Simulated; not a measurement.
BaSr3Zr4O12 — field gradients at the nuclei

The cell is a Materials Project structure (computed, not necessarily an observed phase).

Space group Pm (No. 6); a = 5.9110, b = 8.3525, c = 5.9370 Å, β = 90.01°.

```
site  Wyckoff  site symmetry       x       y       z
  Ba       1b              m  0.4964  0.5000  0.0126
 Sr2       1b              m  0.0088  0.5000  0.5263
 Sr3       1a              m  0.5064  0.0000  0.9698
 Sr4       1a              m  0.9980  0.0000  0.4787
 Zr5       2c              1  0.5000  0.7525  0.4972
 Zr6       2c              1  0.0013  0.2469  0.0012
  O9       1b              m  0.5745  0.5000  0.4972
 O10       1b              m  0.9471  0.5000  0.9808
 O11       1a              m  0.4267  0.0000  0.5118
 O12       1a              m  0.0788  0.0000  0.0233
 O13       2c              1  0.2707  0.7231  0.7716
 O14       2c              1  0.2164  0.2872  0.2836
 O15       2c              1  0.7200  0.2097  0.2204
 O16       2c              1  0.7734  0.7911  0.7259
```

One atom of each set is listed.

Level of theory: DFT, r2SCAN, plane waves and PAW, scalar-relativistic, 500 eV cutoff, Γ-centred 4×3×4 k-points, Fermi–Dirac smearing 0.02 eV.

V_zz is the principal component of the electric field gradient with the largest magnitude, η = (V_xx − V_yy)/V_zz and C_Q = eQV_zz/h.

¹³⁷Ba: I = 3/2, Q = 236.0 mb; 87Sr: I = 9/2, Q = 305.0 mb; ⁹¹Zr: I = 5/2, Q = -176.0 mb; ¹⁷O: I = 5/2, Q = -25.58 mb. Quadrupole moments are those of Pyykkö's year-2017 table.

(1) What field gradients does the calculation give at each kind of site?

Results:

(1) 

```csv
site,atoms,first shell,V_zz (10²¹ V/m²),η,C_Q (MHz)
Ba,1,12 O at 2.67–3.39 Å,-6.44,0.17,-36.8
Sr2,1,6 O at 2.57–2.83 Å; also 2 O at 3.04 Å,-4.36,0.38,-32.2
Sr3,1,8 O at 2.55–2.95 Å; also 1 O at 3.25 Å,-3.62,0.04,-26.7
Sr4,1,8 O at 2.54–2.96 Å; also 4 O at 3.27–3.38 Å,-4.63,0.21,-34.1
Zr5,2,6 O at 2.11–2.15 Å,-1.48,0.64,6.30
Zr6,2,6 O at 2.11–2.14 Å,-1.47,0.31,6.27
O9,1,"2 Zr at 2.15 Å, angle 156°; also 1 Sr at 2.57 Å, 2 Ba at 2.91–3.09 Å",0.39,0.24,-0.240
O10,1,"2 Zr at 2.14 Å, angle 162°; also 2 Ba at 2.67–3.25 Å, 2 Sr at 2.72–3.26 Å",0.79,0.89,-0.486
O11,1,"2 Zr at 2.11 Å, angle 156°; also 3 Sr at 2.54–3.25 Å",0.79,0.30,-0.489
O12,1,"2 Zr at 2.12 Å, angle 154°; also 3 Sr at 2.55–3.27 Å",0.73,0.17,-0.452
O13,2,"2 Zr at 2.11–2.13 Å, angle 163°; also 1 Ba at 2.70 Å, 3 Sr at 2.83–3.31 Å",1.03,0.43,-0.636
O14,2,"2 Zr at 2.13 Å, angle 156°; also 2 Sr at 2.60–2.96 Å, 1 Ba at 2.91 Å",0.75,0.20,-0.463
O15,2,"2 Zr at 2.12–2.13 Å, angle 158°; also 2 Sr at 2.62–2.85 Å, 1 Ba at 3.02 Å",0.78,0.53,-0.481
O16,2,"2 Zr at 2.14 Å, angle 160°; also 3 Sr at 2.64–3.04 Å",0.50,0.73,-0.310
```

At O11 V_zz stands upright on the plane of its two bonds (within 8°).

At this cell the r2SCAN pressure is -6 GPa, so with r2SCAN the cell would shrink if it were relaxed. The entry's cell may itself be off. Without spin–orbit coupling (the program notes it for Ba, Sr and Zr) the gradients can shift by some per cent, and by up to a factor of two, as the program warns.

The run behind this (20 atoms in its input) took 94 s (wall time) on one thread of Intel Xeon 6975P-C (Granite Rapids). The command was `dft run input.yaml --threads 1 --pin off --max-ram 2560MiB --backend cpu --events-out ev --progress --plain --runs-dir out`. The host was shared, and the program was a development build.
